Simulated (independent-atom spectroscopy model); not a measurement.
HfCo: electron backscattering and penetration

Material: HfCo, density 12.447 g/cm³ (from a cell in the Crystallography Open Database). Simulated by single-scattering Monte Carlo in a thick homogeneous target (6000 tracks per energy, so values carry statistical noise): Dirac partial-wave elastic cross sections of free atoms and continuous slowing down by the Joy-Luo formula, without straggling or secondary electrons. Tracks are followed down to 3 % of the beam energy or 100 eV, whichever is larger.

Beam tilt 45° from the normal.

```
beam (keV)  backscatter coefficient  mean exit energy / beam energy  depth holding 99 % of tracks (nm)  median deposition depth (nm)  radius holding 90 % of exits (nm)
         5                     0.49                            0.76                                 90                            23                                 49
        15                     0.51                            0.78                                460                           130                                260
        20                     0.52                            0.79                                740                           200                                410
```

Run: 1.1 s of CPU time on 1 thread of Intel(R) Xeon(R) Processor @ 2.60GHz (shared host), peak memory 0.87 GiB.
